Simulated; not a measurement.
Input and command of a calculation (plane waves; scalar-relativistic PAW potentials unless the input names others):

```yaml
crystal:
  lattice:
    - [3.4339317264, 0.0, 0.0]
    - [-1.7169658632, 2.9738721099, 0.0]
    - [0.0, 0.0, 26.0094837843]
  atoms:
    - { symbol: "N", position: [0.3333333334, 0.6666666667, 0.3268038717] }
    - { symbol: "Y", position: [0.6666666666, 0.3333333333, 0.3807033173] }
    - { symbol: "N", position: [0.0, 0.0, 0.4346027629] }
    - { symbol: "Y", position: [0.3335119249, 0.6670238498, 0.484586504] }
    - { symbol: "N", position: [0.667125406, 0.334250812, 0.5457012623] }
    - { symbol: "Y", position: [0.0005232486, 0.0010464972, 0.5911265632] }
    - { symbol: F, position: [0.3339349248, 0.6678698495, 0.6379251994], spin: 1.0 }
basis:
  ecutwfc: 420
kpoints:
  mp_grid: { grid: [9, 9, 1] }
hamiltonian:
  xc: pbesol
scf:
  occupations: { method: gaussian, width: 0.05 }
  max_iter: 5
output:
  forces: true
  eigenvalues: true
magnetization:
  spin_polarized: true
efield:
  axis: 3
  dipole_correction: true
  ramp_width: 0.04
```

```bash
dft run input.yaml --threads 1 --pin off --max-ram 3072MiB --backend cpu --events-out ev --progress --plain --runs-dir out
```

Abridged log:
```
Basis set: ecut = 420 eV, 5127 PW (Γ), exchange–correlation on 48×48×360 points (8 copies of the dense FFT grid, shifted against one another)
Bands: 35, of which v1, the nominal top of the filled ones, is band 28 counted from 1 (27 counted from 0)
Symmetry: 2 space group operations
k-points: 25 of 81 (time reversal used)
SCF iter   1: F=—  HF=-13334.330718 eV  |F-HF|=—  |Δ(HF+E_count)|=         —  Δρ=4.71e-2 (↑4.09e-2 ↓4.71e-2) dr2=2.81e1  dr2_m=1.05e0  M=0.000 μB ∫|m|=0.142 μB  β_m=0.30  ethr=3.10e-3  p=0.000 e·Å  D=4.41e-7 V/Å  ΔV_dip= 0.00 eV  dr2_dipole=2.81e0  V_vac-E_F(+/−)=10.24/10.24 eV  ⟨swp⟩=8.0  Hψ=9297  notcnv=0
Mixer restart at iter 1: flushing history
efield: sawtooth ramp at fractional position 0.9624 (placed from the atoms, in the widest stretch of the axis that holds none; the zero of the levels goes with the place), width 0.0400; the density the first Hamiltonian is built on has a dipole p = 0.000 e·Å; the dipole correction subtracts the counter field D = 4.41e-7 V/Å, which shifts the + side's vacuum level by  0.00 eV against the − side's; the planar-averaged density in the ramp window peaks in size at 8.3e-7 e/Å³
spin=Collinear: LDOS preconditioning applied to the charge; magnetization (m = ρ↑ − ρ↓) channel mixes plain (no charge-response kernel on spin).
SCF iter   2: F=—  HF=-13329.905046 eV  |F-HF|=—  |Δ(HF+E_count)|=    4.43e0  Δρ=2.43e-2 (↑2.08e-2 ↓2.43e-2) dr2=1.59e1  dr2_m=5.73e-1  M=0.017 μB ∫|m|=0.097 μB  β_m=0.29  ethr=3.10e-3  p=0.403 e·Å  D=2.74e-1 V/Å  ΔV_dip=-7.13 eV  dr2_dipole=5.01e0  V_vac-E_F(+/−)=2.90/10.04 eV  ⟨swp⟩=5.7  Hψ=4571  notcnv=0  defer=96
density mixer auto → msr1: a metal under ldos (density of states about μ 1.54 of a free-electron gas's, 16 screened modes)
SCF iter   3: F=—  HF=-13329.634776 eV  |F-HF|=—  |Δ(HF+E_count)|=   2.70e-1  Δρ=1.91e-2 (↑1.83e-2 ↓1.91e-2) dr2=3.27e0  dr2_m=3.68e-1  M=0.004 μB ∫|m|=0.088 μB  β_m=0.58  ethr=3.10e-3  p=0.306 e·Å  D=2.09e-1 V/Å  ΔV_dip=-5.43 eV  dr2_dipole=6.20e-2  V_vac-E_F(+/−)=4.36/9.79 eV  ⟨swp⟩=19.7  Hψ=19387  notcnv=0
SCF iter   4: F=—  HF=-13329.654741 eV  |F-HF|=—  |Δ(HF+E_count)|=   2.00e-2  Δρ=1.21e-2 (↑1.01e-2 ↓1.21e-2) dr2=1.15e1  dr2_m=5.41e-2  M=0.015 μB ∫|m|=0.052 μB  β_m=0.48  ethr=3.10e-3  p=0.387 e·Å  D=2.64e-1 V/Å  ΔV_dip=-6.86 eV  dr2_dipole=3.72e0  V_vac-E_F(+/−)=2.36/9.22 eV  ⟨swp⟩=20.6  Hψ=17787  notcnv=0  recentre
SCF iter   5: F=—  HF=-13329.392853 eV  |F-HF|=—  |Δ(HF+E_count)|=   2.62e-1  Δρ=5.34e-3 (↑4.71e-3 ↓5.34e-3) dr2=4.82e0  dr2_m=1.24e-2  M=0.033 μB ∫|m|=0.057 μB  β_m=0.63  ethr=3.10e-3  p=0.381 e·Å  D=2.60e-1 V/Å  ΔV_dip=-6.76 eV  dr2_dipole=1.79e0  V_vac-E_F(+/−)=2.18/8.93 eV  ⟨swp⟩=16.1  Hψ=15571  notcnv=0
WARN: efield: at this solve's end the planar-averaged density reaches 1.72e-5 e/Å³ inside the ramp window [0.9239, 0.0408] (bound 1e-5 e/Å³), and -1.54e-5 e/Å³ on another of its planes; by the running means of the window's planes the mean density over a ramp is at most 1.15e-5 e/Å³, which is held to the bound (the quickstart, § The vacuum guard, A window that rings); the window's nearer edge stands 7.44 Å from this solve's nearest atom along the axis. Its work functions, free energy, forces, stress, dipole, levels and responses can be off, and this figure does not tell by how much. A short vac ...
```

Problem. Find the fault.

Solution. The fault is too few SCF iterations (scf.max_iter: not typed → 5, the first being the value of the sound run). Setting it back cures it. The log, from which this was withheld above, says: «Error: did not converge after 5 iterations: dr2 = 4.82e0 (threshold 1.00e-7), under the density mixer `msr1`, the choice of which `scf.mixing.algorithm: auto` left to the run (`scf.mixing.algorithm: msr1` with `scf.mixing.negative_modes: turned` runs it from the first mix; on a metal `scf.mixing.preconditioner: ldos` does); raise `scf.max_iter`, which need not help a stalled SCF …» The run stopped without converging. A reference run on usual settings, whose relaxation ended at this geometry, converged, and the end of its own relaxation has largest force 2.873 eV/Å (on an atom or along a direction that it held fixed), no gap on the mesh.

Run times: 3 of the runs behind this (inputs of 6 to 7 atoms; 1 unconverged or failed) lasted 44 s to 8 min of wall time each, on one thread (processor not recorded). The program was a development build.
